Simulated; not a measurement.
Input file for the program:

Input:
```yaml
crystal:
  lattice:
    - [3.3553851767, 0.0, 0.0]
    - [-1.6776925883, 2.9058488025, 0.0]
    - [0.0, 0.0, 10.7712057159]
  atoms:
    - { symbol: In, position: [0.0, 0.0, 0.0] }
    - { symbol: In, position: [0.0, 0.0, 0.5] }
    - { symbol: In, position: [0.3333333333, 0.6666666667, 0.25] }
    - { symbol: In, position: [0.6666666667, 0.3333333333, 0.75] }
kpoints:
  mp_grid: { grid: [14, 14, 4] }
hamiltonian:
  xc: r2scan
  pseudopotentials: { kind: paw }
scf:
  occupations: { method: gaussian, width: 0.1 }
relax:
  f_tol: 0.01
  max_steps: 60
  cell: { stress_tol: 0.008 }
output: { eigenvalues: true }
```

Output (shortened):

```
Pseudopotential: In, paw, valence charge 13
Functional definition: r2SCAN
Crystal: 4 atoms, lattice volume = 105.022 Å³
Basis set: ecut = 500 eV, 2643 PW (Γ), exchange–correlation on 100×100×320 points (64 copies of the dense FFT grid, shifted against one another)
Bands: 32, of which v1, the nominal top of the filled ones, is band 26 counted from 1 (25 counted from 0)
Symmetry: 24 space group operations
Space group: P63/mmc (ITA 194), of the structure as read, at distance tolerance 4.7e-5 Å
k-points: 72 of 784
SCF 1 converged in 7 iterations: F = -22447.249277 eV  dr2 = 2.92e-8
relax step   1: F+E_penalty+E_count = -22447.24927670 eV  Δ(F+E_penalty+E_count) = +0.000e0 eV  max|allowed force component| = 7.401e-17 eV/Å  Δτ_max = 0.0000 Å  P = +0.170 GPa  Ω = 105.022 Å³  (7 SCF iters, dr2 threshold 1.00e-7 eV, accepted)
Crystal: 4 atoms, lattice volume = 105.468 Å³
Basis set: ecut = 500 eV, 2631 PW (Γ), exchange–correlation on 100×100×320 points (64 copies of the dense FFT grid, shifted against one another)
SCF 2 converged in 6 iterations: F = -22447.252198 eV  dr2 = 1.88e-7
relax step   2: F+E_penalty+E_count = -22447.25219761 eV  Δ(F+E_penalty+E_count) = -2.921e-3 eV  max|allowed force component| = 8.789e-17 eV/Å  Δτ_max = 0.0000 Å  P = -0.031 GPa  Ω = 105.468 Å³  energy of the carried Pulay correction = -5.473e-5 eV  (6 SCF …
Crystal: 4 atoms, lattice volume = 104.793 Å³
Basis set: ecut = 500 eV, 2621 PW (Γ), exchange–correlation on 100×100×320 points (64 copies of the dense FFT grid, shifted against one another)
SCF 3 converged in 8 iterations: F = -22447.258860 eV  dr2 = 5.98e-8
relax step   3: F+E_penalty+E_count = -22447.25885993 eV  Δ(F+E_penalty+E_count) = -6.662e-3 eV  max|allowed force component| = 1.804e-16 eV/Å  Δτ_max = 0.0000 Å  P = +0.202 GPa  Ω = 104.793 Å³  energy of the carried Pulay correction = +2.769e-5 eV  (8 SCF …
Crystal: 4 atoms, lattice volume = 104.558 Å³
Basis set: ecut = 500 eV, 2615 PW (Γ), exchange–correlation on 100×100×320 points (64 copies of the dense FFT grid, shifted against one another)
the search or the solves at the SCF's close seem to have found levels that the self-consistency loop had missed (the run counts 1) …
SCF 4 converged in 8 iterations: F = -22447.261992 eV  dr2 = 1.44e-7
relax step   4: F+E_penalty+E_count = -22447.26199190 eV  Δ(F+E_penalty+E_count) = -3.132e-3 eV  max|allowed force component| = 1.087e-16 eV/Å  Δτ_max = 0.0000 Å  P = +0.350 GPa  Ω = 104.558 Å³  energy of the carried Pulay correction = +5.624e-5 eV  (8 SCF …
Crystal: 4 atoms, lattice volume = 105.536 Å³
Basis set: ecut = 500 eV, 2645 PW (Γ), exchange–correlation on 100×100×320 points (64 copies of the dense FFT grid, shifted against one another)
SCF 5 converged in 6 iterations: F = -22447.263925 eV  dr2 = 2.55e-7
relax step   5: F+E_penalty+E_count = -22447.26392522 eV  Δ(F+E_penalty+E_count) = -1.933e-3 eV  max|allowed force component| = 1.133e-16 eV/Å  Δτ_max = 0.0000 Å  P = -0.080 GPa  Ω = 105.536 Å³  energy of the carried Pulay correction = -6.365e-5 eV  (6 SCF …
Crystal: 4 atoms, lattice volume = 105.330 Å³
SCF 6 converged in 4 iterations: F = -22447.264001 eV  dr2 = 4.28e-9
relax step   6: F+E_penalty+E_count = -22447.26400130 eV  Δ(F+E_penalty+E_count) = -7.608e-5 eV  max|allowed force component| = 9.252e-17 eV/Å  Δτ_max = 0.0000 Å  P = +0.002 GPa  Ω = 105.330 Å³  energy of the carried Pulay correction = -3.843e-5 eV  (4 SCF …
Crystal: 4 atoms, lattice volume = 105.330 Å³
Basis set: ecut = 500 eV, 2645 PW (Γ), exchange–correlation on 100×100×360 points (64 copies of the dense FFT grid, shifted against one another)
SCF 7 converged in 6 iterations: F = -22447.264218 eV  dr2 = 3.68e-13
relax step   7: F+E_penalty+E_count = -22447.26421819 eV  Δ(F+E_penalty+E_count) = -2.169e-4 eV  max|allowed force component| = 1.110e-16 eV/Å  Δτ_max = 0.0000 Å  P = +0.004 GPa  Ω = 105.330 Å³  stress off target by 8.29e-3 GPa  SCF on the basis re-selected …
Crystal: 4 atoms, lattice volume = 105.342 Å³
SCF 8 converged in 5 iterations: F = -22447.264217 eV  dr2 = 1.02e-10
relax step   8: F+E_penalty+E_count = -22447.26421703 eV  Δ(F+E_penalty+E_count) = +1.154e-6 eV  max|allowed force component| = 1.365e-16 eV/Å  Δτ_max = 0.0000 Å  P =  0.000 GPa  Ω = 105.342 Å³  energy of the carried Pulay correction = -1.463e-6 eV  (5 SCF …
Crystal: 4 atoms, lattice volume = 105.342 Å³
SCF 9 converged in 6 iterations: F = -22447.264219 eV  dr2 = 1.53e-13
relax step   9: F+E_penalty+E_count = -22447.26421873 eV  Δ(F+E_penalty+E_count) = -1.699e-6 eV  max|allowed force component| = 9.946e-17 eV/Å  Δτ_max = 0.0000 Å  P =  0.000 GPa  Ω = 105.342 Å³  stress off target by 6.13e-4 GPa  SCF on the basis re-selected …
SCF converged after 6 iterations
Stability not checked: this state was not tested for a lower state beside it, because too few of the mixer's solves of this state at the end of the SCF gave a …
Free energy (F): -22447.264219 eV
Harris-Foulkes:  -22447.264219 eV  (|F-HF|=1.46e-11)
Internal energy: -22447.257153 eV  (E = F + TS)
E sigma→0 (E₀):  -22447.260686 eV
Entropy (-TS):   -0.007066 eV (-1.766 meV/atom)
Fermi energy:    10.174598 eV
--- Per-component energies (eV) ---
  E_band       = -127.934636
  E_kinetic    = 964.750222
  E_local      = -4326.070177  (includes V_loc(G=0)·N_el)
  E_nonlocal   = 1466.261500
  E_hartree    = 1699.624980
  E_xc         = -806.057548
  E_vxc        = -430.537103  (∫ρ·V_xc dr)
  E_paw        = -16725.730847  (= ΣΔE_a)
  E_vpaw       = -1232.210405  (= ΣTr[D̂ρ^β])
  E_aug_tail   = 0.000031  (compensation charges beyond the density's cutoff)
  E_vtau       = 30.621306  (kinetic-family band-sum trace: ∫τ·v_τ [+ j·A + Jᵃ·Aᵃ] dr)
  E_ewald      = -4723.897497
  E_core_change = 3.862183  (= ΣΔE_core)
  E_smearing   = -0.007066  (= −TS)
  E_closure    =  0.000000  (closes the sum)
  Σ components = -22447.264219   (vs F -22447.264219, Δ=0.00e0)
--- Forces (eV/Å), atoms counted from 1 ---
  atom   1  In     0.00000000     0.00000000     0.00000000
  atom   2  In     0.00000000     0.00000000     0.00000000
  atom   3  In     0.00000000     0.00000000     0.00000000
  atom   4  In     0.00000000     0.00000000     0.00000000
  max |Σ_I F_I| component: 9.25e-18 eV/Å
--- Stress (GPa, compression-positive) ---
        0.000238       0.000000       0.000000
        0.000000       0.000238       0.000000
        0.000000       0.000000      -0.000613
  P = ⅓ Tr σ =  0.0000 GPa ( 0.000 kbar)
--- Band table (eV; the first three rows and the last of 72) ---
  k-point 0: bands = ["-5.2337", "-5.2111", "-5.1842", "-5.1785", "-5.1479", "-5.1479", "-5.1371", "-5.1371", "-5.1137", "-5.1137", "-5.1012", "-5.1012", "-4.9951", "-4.9951", "-4.9122", "-4.9122", "-4.9109", "-4.9109", "-4.8281", "-4.8281", "0.1294", …
  k-point 1: bands = ["-5.2309", "-5.2154", "-5.1824", "-5.1787", "-5.1447", "-5.1447", "-5.1359", "-5.1359", "-5.1155", "-5.1155", "-5.1059", "-5.1059", "-4.9871", "-4.9871", "-4.9413", "-4.9413", "-4.8808", "-4.8808", "-4.8348", "-4.8348", "0.2148", …
  k-point 2: bands = ["-5.2238", "-5.2238", "-5.1799", "-5.1799", "-5.1381", "-5.1381", "-5.1381", "-5.1381", "-5.1140", "-5.1140", "-5.1140", "-5.1140", "-4.9674", "-4.9674", "-4.9674", "-4.9674", "-4.8536", "-4.8536", "-4.8536", "-4.8536", "0.4722", …
  k-point 71: bands = ["-5.2336", "-5.2336", "-5.1575", "-5.1575", "-5.0931", "-5.0931", "-5.0870", "-5.0870", "-5.0167", "-5.0167", "-4.9963", "-4.9963", "-4.9511", "-4.9511", "-4.9312", "-4.9312", "-4.8510", "-4.8510", "-4.8202", "-4.8202", "6.7630", …
--- Relaxed structure (7 steps of the walk, 7 accepted, 2 SCFs on fresh bases) ---
  F+E_penalty+E_count = -22447.26421873 eV   max|allowed force component| = 9.946e-17 eV/Å   (the final SCF, on the basis selected at the relaxed cell)
  cell:  # Å, volume = 105.3420 Å³
    - [3.2980442520489097, -2.8374132024920973e-11, 0.0]
    - [-1.649022125999882, 2.856190105093791, 0.0]
    - [0.0, 0.0, 11.182991069266631]
  atoms:
    - { symbol: In, position: [0.0, 0.0, 0.0] }
    - { symbol: In, position: [0.0, 0.0, 0.5] }
    - { symbol: In, position: [0.3333333333333333, 0.6666666666666666, 0.25] }
    - { symbol: In, position: [0.6666666666666667, 0.33333333333333326, 0.7499999999999999] }
```

Cost: around 4 core-minutes (rough) on shared cores.

Space group P6_3/mmc (dhcp (α-La type)). The first step of the workflow began from a Materials Project structure, measured or hypothetical; the Crystallography Open Database copy checked does not list it. It is not the phase usual at ambient conditions (space group No. 139). The cell was relaxed with r²SCAN under the symmetry of its start; its stability against distortions is not shown here. Spin–orbit coupling is left out wherever it is not named.

Potentials: the later of the program's two PAW sets.

The program is a plane-wave DFT code.
